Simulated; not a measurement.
Is this Zn5Se2S3 stable against decomposition?

All numbers below come from an electronic-structure code, DFT PBE, scalar-relativistic, plane waves, PAW. Settings: cutoff 420 eV, Γ-centred meshes spaced at most about 0.3 Å⁻¹ (2π included), Gaussian smearing. No spin polarisation.

Formation energies are uncorrected and refer to the elements' standard structures at the same level.

These are static total energies at zero pressure. The reference forms of S and Se are held partly by dispersion forces, which this level lacks.

The competitors are the elements and 6 reference phases of this chemical system (from databases or known types: Zn2SeS, ZnS, ZnS2, ZnS3, ZnSe, ZnSe2), relaxed at the same level; other known phases may be missing.

The candidate was reached from: Se and S ordered on zinc blende sites.

```cif
data_structure
_symmetry_space_group_name_H-M 'P 1'
_symmetry_Int_Tables_number 1
_cell_length_a 14.1631
_cell_length_b 14.1631
_cell_length_c 14.1631
_cell_angle_alpha 164.042
_cell_angle_beta 164.042
_cell_angle_gamma 22.642
_cell_volume 214.70
loop_
_atom_site_label
_atom_site_type_symbol
_atom_site_fract_x
_atom_site_fract_y
_atom_site_fract_z
_atom_site_occupancy
Zn1 Zn 0.70224 0.70224 0.00000 1
Zn2 Zn 0.29776 0.29776 0.00000 1
Zn3 Zn 0.89348 0.89348 0.00000 1
Zn4 Zn 0.50000 0.50000 0.00000 1
Zn5 Zn 0.10652 0.10652 0.00000 1
Se1 Se 0.44678 0.94678 0.50000 1
Se2 Se 0.05322 0.55322 0.50000 1
S1 S 0.25000 0.75000 0.50000 1
S2 S 0.84562 0.34562 0.50000 1
S3 S 0.65438 0.15438 0.50000 1
```

Question: Into what would it decompose?

Answer: Its formation energy is -0.771 eV/atom. The lowest competing mixture at this composition is this:

| phase | space group | source | share of atoms | ΔE_f (eV/atom) |
| --- | --- | --- | --- | --- |
| ZnS | F-43m (No. 216) | COD | 0.6000 | -0.822 |
| ZnSe | F-43m (No. 216) | Materials Project | 0.4000 | -0.713 |

The mixture lies at -0.778 eV/atom, and the candidate lies 7 meV/atom above it (8 meV/atom from unrounded values). The candidate matches no cell in the subsets of the Crystallography Open Database and the Materials Project at hand. Such a margin is small enough for a metastable phase. Whether it is a true minimum wasn't tested by phonons.
